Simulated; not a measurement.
**Data sheet: ZrO2 (DFT)**

ZrO₂:
```yaml
crystal:
  lattice:
    - [5.28661, 0.00000, 0.00000]
    - [0.00000, 5.07283, 0.00000]
    - [0.00000, 0.00000, 5.09834]
  atoms:
    - { symbol: Zr, position: [0.96942, 0.73354, 0.75119] }
    - { symbol: Zr, position: [0.03058, 0.26646, 0.25119] }
    - { symbol: Zr, position: [0.46942, 0.26646, 0.75119] }
    - { symbol: Zr, position: [0.53058, 0.73354, 0.25119] }
    - { symbol: O, position: [0.63412, 0.93226, 0.89285] }
    - { symbol: O, position: [0.36588, 0.06774, 0.39285] }
    - { symbol: O, position: [0.13412, 0.06774, 0.89285] }
    - { symbol: O, position: [0.86588, 0.93226, 0.39285] }
    - { symbol: O, position: [0.77055, 0.46364, 0.99996] }
    - { symbol: O, position: [0.22945, 0.53636, 0.49996] }
    - { symbol: O, position: [0.27055, 0.53636, 0.99996] }
    - { symbol: O, position: [0.72945, 0.46364, 0.49996] }
```

Space group Pca2_1 (No. 29); conventional cell a = 5.287 Å, b = 5.073 Å, c = 5.098 Å, α = 90.00°, β = 90.00°, γ = 90.00°.

Method: plane-wave PAW r²SCAN. Structure relaxed to zero pressure with the same functional. Other levels are named where they apply.

**Cell and energy**

```
Item                                                          Result
-----------------------------------------------------  -------------
Volume per atom                                             11.39 Å³
Density                                                   5.99 g/cm³
Formation energy from the elements (no fitted shifts)  -3.70 eV/atom
```

**Electronic structure**

```
Property                                                                                                                      Result
----------------------------------------  ------------------------------------------------------------------------------------------
Band gap                                                                                                          4.40 eV (indirect)
Valence-band maximum                                                                                                            at Γ
Conduction-band minimum                   off the standard path, at k = (0.260, 0.422, 0.380) in fractions of the reciprocal vectors
Smallest direct gap on the standard path                                                                                     4.52 eV
Electron effective mass                                                                          1.2, 2.3, 3.7 mₑ (principal values)
Hole effective mass                                                                               1.0, 2.0, 13 mₑ (principal values)
HSE06 gap on the r²SCAN cell                                                                                                 5.50 eV
Gap with spin–orbit coupling                                                                                                 4.38 eV
```

**Charges**

```
Item                                 Result
-------------  ----------------------------
Bader charges  Zr +2.69, O -1.35 to -1.34 e
```

The r²SCAN relaxation kept the symmetry of its start. The run is not spin-polarised. The references are the lowest solids computed at this level, not always the standard phases (solids in place of the gases). Scalar-relativistic: spin–orbit coupling is off unless named, which matters more the heavier the elements.

Potentials: the later of the program's two PAW sets.
